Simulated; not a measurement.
With the unnamed program at the PBE level (PAW), WO in the cubic phase (Pm-3m; W on 3c, O on 3d) relaxes to a = 4.142 Å. W has 4 nearest neighbours from 2.07 Å (square planar); O has 4 nearest neighbours from 2.07 Å (square planar). Against the elements it lies at -0.99 eV/atom, with no fitted shifts.

Electronic character: metallic (no gap). Gap from PBE with spin–orbit coupling: none (metallic). The magnetic state found is non-magnetic (starting moments vanished).

An equation-of-state fit gives a bulk modulus of 301 GPa.

The start of the workflow was typed in or built on a structure type; neither database checked (COD, Materials Project) lists it. Whether it is the stable phase at ambient conditions was not checked. The PBE relaxation kept the symmetry of its start; its stability against distortions is not shown here. The workflow began spin-polarised and lost its moments. No Hubbard U is applied. The references are the lowest solids computed at this level, not always the standard phases (solids in place of the gases). Scalar-relativistic: spin–orbit coupling is off unless named, which matters more the heavier the elements.

Potentials: the earlier of the program's two PAW sets.
